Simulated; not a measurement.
The relaxed structure here is a generated cell of Au: the first start was made by placing the elements on the sites of a structure type, and the end was not matched to a known phase here, so it may be hypothetical. Known forms of Au include space group No. 225.

The end point of a relaxation of Au. Space group P6₃/mmc (No. 194), hcp (Mg type). Method: r2SCAN (plane waves to 500 eV, PAW, scalar-relativistic).

```cif
data_Au2
_chemical_formula_sum 'Au2'
_space_group_name_H-M_alt 'P63/mmc'
_space_group_IT_number 194
_space_group_name_Hall '-P 6c 2c'
_cell_length_a 2.89003
_cell_length_b 2.89003
_cell_length_c 4.86501
_cell_angle_alpha 90.000
_cell_angle_beta 90.000
_cell_angle_gamma 120.000
loop_
_atom_site_label
_atom_site_type_symbol
_atom_site_symmetry_multiplicity
_atom_site_Wyckoff_symbol
_atom_site_fract_x
_atom_site_fract_y
_atom_site_fract_z
_atom_site_occupancy
Au1 Au 2 c 0.33333 0.66667 0.25000 1
```

```yaml
volume_per_atom: 17.60 Å³
band_gap: zero (metallic)
Density of states at the Fermi level: about 0.38 states/eV/atom (0.05 eV Fermi–Dirac broadening, 18×18×10 k-mesh)
shortest_distances: Au–Au 2.89 Å
k-mesh: 18×18×10
```

No spin polarisation in the result.

The run could not lose the symmetry of its start, so the end can be a saddle point.

All atoms sit on sites fixed by symmetry, so only the cell could relax.
